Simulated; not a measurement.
Input, command and steps of a relaxation.

```yaml
crystal:
  lattice:
    - [3.7877650642, 0.0, 0.0]
    - [-1.8938825321, 3.2803007691, 0.0]
    - [0.0, 0.0, 5.8931471684]
  atoms:
    - { symbol: Al, position: [0.0, 0.0, 0.0] }
    - { symbol: Al, position: [0.3333333333, 0.6666666667, 0.645] }
    - { symbol: Al, position: [0.6666666667, 0.3333333333, 0.355] }
    - { symbol: Si, position: [0.3333333333, 0.6666666667, 0.245] }
    - { symbol: Si, position: [0.6666666667, 0.3333333333, 0.755] }
basis:
  ecutwfc: 420
kpoints:
  mp_grid: { grid: [6, 6, 4] }
hamiltonian:
  xc: pbe
scf:
  occupations: { method: gaussian, width: 0.1 }
  lower_state_search: "off"
output:
  forces: true
  stress: true
  eigenvalues: true
relax:
  adjacent_minimum: "off"
  f_tol: 0.04
  max_steps: 70
  cell: { stress_tol: 0.4 }
```

```bash
dft run input.yaml --threads 1 --pin off --max-ram 2560MiB --backend cpu --events-out ev --progress --plain --runs-dir out
```

The calculation used DFT PBE, scalar-relativistic, plane waves, PAW.

Of 7 frames 6 are shown, positions in Å and forces in eV/Å; the SCF threshold varies from step to step. Steps run on the plane waves of an earlier cell, with a Pulay correction in the pressure. The basis is chosen afresh for the last frame, the zero of the energies, and at times for earlier ones too; energy and pressure step there, also at an unchanged geometry. Here that happened at step 5 (-3 meV/atom, 0.2 GPa); the frames before carry an error of that size.

```xyz
5
Lattice="3.7878 0.0000 0.0000 -1.8939 3.2803 0.0000 0.0000 0.0000 5.8931" Properties=species:S:1:pos:R:3:forces:R:3 pbc="T T T" step=1 free_energy_over_end_meV_per_atom=340.41 pressure_GPa=29.73
Al    0.0000    0.0000    0.0000    0.0000    0.0000    0.0000
Al    0.0000    2.1869    3.8011    0.0000    0.0000   -0.1286
Al    1.8939    1.0934    2.0921    0.0000    0.0000    0.1286
Si    0.0000    2.1869    1.4438    0.0000    0.0000   -2.7036
Si    1.8939    1.0934    4.4493    0.0000    0.0000    2.7036
5
Lattice="3.9729 0.0000 0.0000 -1.9865 3.4406 0.0000 0.0000 0.0000 6.0213" Properties=species:S:1:pos:R:3:forces:R:3 pbc="T T T" step=2 free_energy_over_end_meV_per_atom=69.07 pressure_GPa=9.89
Al    0.0000    0.0000    0.0000    0.0000    0.0000    0.0000
Al    0.0000    2.2938    3.8873    0.0000    0.0000   -0.1659
Al    1.9865    1.1469    2.1341    0.0000    0.0000    0.1659
Si    0.0000    2.2938    1.4095    0.0000    0.0000   -1.1723
Si    1.9865    1.1469    4.6119    0.0000    0.0000    1.1723
5
Lattice="4.0492 0.0000 0.0000 -2.0246 3.5067 0.0000 0.0000 0.0000 6.1863" Properties=species:S:1:pos:R:3:forces:R:3 pbc="T T T" step=3 free_energy_over_end_meV_per_atom=9.09 pressure_GPa=2.13
Al    0.0000    0.0000    0.0000    0.0000    0.0000    0.0000
Al    0.0000    2.3378    3.9526    0.0000    0.0000   -0.1294
Al    2.0246    1.1689    2.2337    0.0000    0.0000    0.1294
Si    0.0000    2.3378    1.3865    0.0000    0.0000   -0.3780
Si    2.0246    1.1689    4.7999    0.0000    0.0000    0.3780
5
Lattice="4.0652 0.0000 0.0000 -2.0326 3.5206 0.0000 0.0000 0.0000 6.2322" Properties=species:S:1:pos:R:3:forces:R:3 pbc="T T T" step=4 free_energy_over_end_meV_per_atom=2.67 pressure_GPa=0.25
Al    0.0000    0.0000    0.0000    0.0000    0.0000    0.0000
Al    0.0000    2.3470    3.9494    0.0000    0.0000   -0.0360
Al    2.0326    1.1735    2.2828    0.0000    0.0000    0.0360
Si    0.0000    2.3470    1.3516    0.0000    0.0000   -0.0167
Si    2.0326    1.1735    4.8807    0.0000    0.0000    0.0167
5
Lattice="4.0652 0.0000 0.0000 -2.0326 3.5206 0.0000 0.0000 0.0000 6.2322" Properties=species:S:1:pos:R:3:forces:R:3 pbc="T T T" step=5 free_energy_over_end_meV_per_atom=0.15 pressure_GPa=0.42
Al    0.0000    0.0000    0.0000    0.0000    0.0000    0.0000
Al    0.0000    2.3470    3.9494    0.0000    0.0000   -0.0353
Al    2.0326    1.1735    2.2828    0.0000    0.0000    0.0353
Si    0.0000    2.3470    1.3516    0.0000    0.0000   -0.0144
Si    2.0326    1.1735    4.8807    0.0000    0.0000    0.0144
5
Lattice="4.0707 0.0000 0.0000 -2.0354 3.5254 0.0000 0.0000 0.0000 6.2464" Properties=species:S:1:pos:R:3:forces:R:3 pbc="T T T" step=7 free_energy_over_end_meV_per_atom=0.00 pressure_GPa=0.02
Al    0.0000    0.0000    0.0000    0.0000    0.0000    0.0000
Al    0.0000    2.3502    3.9519    0.0000    0.0000   -0.0004
Al    2.0354    1.1751    2.2946    0.0000    0.0000    0.0004
Si    0.0000    2.3502    1.3540    0.0000    0.0000   -0.0032
Si    2.0354    1.1751    4.8925    0.0000    0.0000    0.0032
```

The start puts this composition into another compound's structure type, which needn't suit it. At the end the space group is P-3m1 (tolerance 0.05 Å).

It took 15 s on 1 thread of Arm Neoverse V1 (shared host), peak memory 0.34 GiB.

The k mesh is coarse.